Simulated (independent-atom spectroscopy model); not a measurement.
# Angle-resolved photoemission from 14 nm Zr on GaAs

Model calculation of the angle-resolved photoelectron peak ratio of a uniform film on a substrate, with effective attenuation lengths from TPP-2M inelastic mean free paths (nominal band gaps) corrected for elastic scattering by the single-scattering albedo, Dirac-Hartree-Slater cross sections, magic-angle geometry in the dipole approximation. Angles are from the surface normal. Film Zr (6.09 g/cm³) on GaAs (5.32 g/cm³), photon energy 5414.7 eV, peaks Zr 2p3/2 (film) and As 2p3/2 (substrate).

Attenuation lengths: 4.92 nm for the film peak in the film, 6.15 nm for the substrate peak in the film and 6.23 nm in the substrate.

The ratio is R = R∞·[1 − exp(−d/(L_f cos θ))]/exp(−d/(L_s cos θ)), with L_f and L_s the first two lengths and R∞ = 3.417 the ratio of the bulk signals, which holds the third.

| emission angle (°) | film/substrate ratio |
| --- | --- |
| 0 | 31.4 |
| 10 | 32.6 |
| 20 | 36.7 |
| 30 | 45.6 |
| 40 | 65.1 |
| 45 | 84.0 |
| 50 | 117 |
| 55 | 180 |
